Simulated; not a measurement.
Ti$_{3}$Si in space group Fm-3m (No. 225; Si on 4a, Ti on 4b, Ti on 8c) under volume change, the unnamed program at the HSE06 level (PAW), scaled uniformly.

```tsv
V (Å³/atom)	E − E(relaxed) (meV/atom)	P (GPa)
13.861	66.4	16.74
14.318	[?]	[?]
14.775	6.6	4.78
15.231	0.0	-0.01
15.688	[?]	[?]
16.145	23.1	-7.72
16.602	49.6	-10.81
```

Q: Fill in the missing entries.

A: 
- 15.688, E − E(relaxed) (meV/atom): 6.1
- 15.688, P (GPa): -4.15
- 14.318, E − E(relaxed) (meV/atom): 28.0
- 14.318, P (GPa): 10.32

Q: What does a third-order Birch–Murnaghan fit give for V₀, B₀ and B′?

A: V₀ = 15.23 Å³/atom, B₀ = 148 GPa, B′ = 3.9.

The cell is a constructed one: a structure type filled with these elements; the Crystallography Open Database copy checked does not list it. Its standing as an ambient phase is unchecked. The HSE06 relaxation kept the symmetry of its start; its stability against distortions is not shown here. The run is not spin-polarised. The volume moved by -25 % from the start of the relaxation. The hybrid run found no gap, on a coarse k-mesh.

Potentials: the later of the program's two PAW sets.
